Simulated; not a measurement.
Question: LaSe (rock salt, Fm-3m) is relaxed with PBE in a plane-wave PAW code. What lattice parameters of the conventional cell result?

Answer: a = 6.105 Å.

Question: Is it a metal or does it have a gap at this level?

Answer: No gap at this level.

The first step of the workflow began from a Materials Project structure, measured or hypothetical; the Crystallography Open Database files this formula in space group No. 225, but the cells were not matched. Whether it is the stable phase at ambient conditions was not checked. The PBE relaxation kept the symmetry of its start; whether a distortion lowers the energy is not shown. With an odd number of electrons in the cell and no spin polarisation, the count alone makes it a metal. Spin–orbit coupling is left out wherever it is not named.

Potentials: the earlier of the program's two PAW sets.
